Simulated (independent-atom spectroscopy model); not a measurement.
## X-ray reflectivity of SiO₂ / Bi₂Se₃ / TaN / GaN

Calculated: specular X-ray reflectivity by Parratt recursion with Névot-Croce roughness and Henke factors; no beam divergence or background; θ is the grazing angle of incidence, not 2θ. Photon energy 17479.3 eV; layers from the top.

| layer | density (g/cm³) | thickness (nm) | roughness of its top (nm) |
| --- | --- | --- | --- |
| SiO₂ | 2.02 | 9.14 | 0.76 |
| Bi₂Se₃ | 6.64 | 2.06 | 0.69 |
| TaN | 12.58 | 4.31 | 0.69 |
| GaN | 6.15 | substrate | 0.54 |

(θ (°), log₁₀ R): (0.080, -0.01), (0.110, -0.03), (0.140, -0.08), (0.170, -0.36), (0.200, -0.57), (0.230, -0.76), (0.260, -1.07), (0.290, -1.52), (0.320, -1.91), (0.350, -2.14), (0.380, -2.47), (0.410, -3.14), (0.440, -3.90), (0.470, -3.55), (0.500, -3.65), (0.530, -4.28), (0.560, -4.64), (0.590, -4.21), (0.620, -4.28), (0.650, -4.49), (0.680, -4.28), (0.710, -4.07), (0.740, -4.08), (0.770, -4.24), (0.800, -4.44), (0.830, -4.59), (0.860, -4.74), (0.890, -5.04), (0.920, -5.60), (0.950, -6.69), (0.980, -6.59), (1.010, -6.25), (1.040, -6.08), (1.070, -5.92), (1.100, -5.85), (1.130, -5.91), (1.160, -6.08), (1.190, -6.29), (1.220, -6.47), (1.250, -6.66), (1.280, -6.91), (1.310, -7.19), (1.340, -7.36), (1.370, -7.45), (1.400, -7.56), (1.430, -7.71), (1.460, -7.84), (1.490, -7.95), (1.520, -8.08), (1.550, -8.24)

The reflectivity stays below one half from 0.17° on. Away from its ends the grid shows 4 minima deeper than 0.02 in log₁₀ R, and log₁₀ R is -8.2 at 1.55°.
